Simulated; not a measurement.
NaCl (NiAs type, P6_3/mmc), the unnamed program at the PBEsol level (PAW), all energies at zero smearing, with the estimated change up to a 700 eV cutoff added, with one set of potentials and settings (totals compare only within such a set). Cell of 12 atoms (6 Na, 6 Cl): -15241.051 eV.

```csv
element,reference phase,E (eV/atom)
Na,"P6_3/mmc, 2 atoms in the cell",-1475.8698
Cl,"Cmce, 4 atoms in the cell",-1060.8120
```

Formation energy per atom, worked out: (-15241.051 − 6×(-1475.8698) − 6×(-1060.8120))/12 = -1.747 eV/atom (-169 kJ per mol of atoms), at 0 K, without zero-point energy or fitted corrections.

The first step of the workflow began from a Materials Project structure, measured or hypothetical; the Crystallography Open Database copy checked does not list it. It is not the phase usual at ambient conditions (space group No. 225). The PBEsol relaxation kept the symmetry of its start; phonons on a q-mesh show no instability. The references are the lowest solids computed at this level, not always the standard phases (solids in place of the gases).

Potentials: the earlier of the program's two PAW sets. The files were generated under PBE; for other functionals the program regenerates the frozen cores, and for LDA and PBEsol the local potential too.
